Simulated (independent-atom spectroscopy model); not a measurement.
Calculated: angle-resolved photoelectron peak ratio of a uniform film on a substrate, with effective attenuation lengths from TPP-2M inelastic mean free paths (nominal band gaps) corrected for elastic scattering by the single-scattering albedo, Dirac-Hartree-Slater cross sections, magic-angle geometry in the dipole approximation. Angles are from the surface normal. Film ZrO₂ (5.56 g/cm³) on Si (2.33 g/cm³), photon energy 1486.7 eV, peaks O 1s (film) and Si 2s (substrate).

Attenuation lengths: 1.58 nm for the film peak in the film, 2.10 nm for the substrate peak in the film and 2.75 nm in the substrate.

**Question.** The model is R = R∞·[1 − exp(−d/(L_f cos θ))]/exp(−d/(L_s cos θ)), with L_f and L_s the lengths of the film and substrate peaks in the film, and R∞ = 1.900 the ratio of the two bulk signals. How thick is the film?

```csv
emission angle (°),film/substrate ratio
0,3.30
10,3.37
20,3.61
30,4.07
40,4.92
45,5.61
50,6.59
55,8.10
```

**Answer.** d = 1.9 nm. At normal emission 1 − exp(−d/L_f) = 0.701 and exp(−d/L_s) = 0.404, which gives R ≈ 3.30.
